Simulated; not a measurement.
Here is the system:

GaN:
Space group P6₃mc (No. 186); a = b = 3.1518 Å, c = 5.1384 Å, α = β = 90.00°, γ = 120.00°

| atom | site | symmetry | x | y | z |
|---|---|---|---|---|---|
| Ga | 2b | 3m. | 0.6667 | 0.3333 | 0.0008 |
| N | 2b | 3m. | 0.3333 | 0.6667 | 0.1244 |

This is the LDA-relaxed structure.

### Question
All from plane-wave PAW LDA, unless another level is named. Estimate the Born charges (a third of the trace).

### Answer
Ga +2.64, N -2.64 e.

### Question
Next, the static dielectric constant ε0 (ions relaxed, cell fixed)?

### Answer
9.69 (xx = yy), 10.8 (zz).

### Question
Next, the electronic dielectric constant ε∞ (DFPT)?

### Answer
5.63 (xx = yy), 5.86 (zz).

Space group P6_3mc (wurtzite). The LDA relaxation kept the symmetry of its start; phonons on a q-mesh show no instability. Scalar-relativistic: spin–orbit coupling is off unless named, which matters more the heavier the elements.

Potentials: the later of the program's two PAW sets.
